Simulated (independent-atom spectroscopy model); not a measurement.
GdWBrO₄: ion backscattering

Material: GdWBrO₄, density 6.283 g/cm³ (from a DFT-relaxed cell). Calculated for a thin film: kinematic factor at the mean atomic weight, Rutherford cross section in the laboratory frame with L'Ecuyer screening, area = atoms × cross section. Energy loss, isotope splitting and nuclear resonances are left out, resolution is ideal, and atoms about as light as the ion give no peak.

Conditions: 2 MeV ⁴He ions, scattering angle 170°.

| energy (keV) | assignment | relative intensity | kinematic factor | cross section (b/sr) |
| --- | --- | --- | --- | --- |
| 725 | O | 4.2 | 0.3625 | 0.0741 |
| 1639 | Br | 22.5 | 0.8195 | 1.59 |
| 1808 | Gd | 75.0 | 0.9039 | 5.31 |
| 1834 | W | 100.0 | 0.9172 | 7.09 |

Q: How do the shares of the listed intensity compare with the atomic fractions?

A: W: 49.6 % of the intensity, 14.3 % of the atoms; Gd: 37.2 % of the intensity, 14.3 % of the atoms; Br: 11.2 % of the intensity, 14.3 % of the atoms; O: 2.1 % of the intensity, 57.1 % of the atoms. The Rutherford cross section grows roughly as Z².
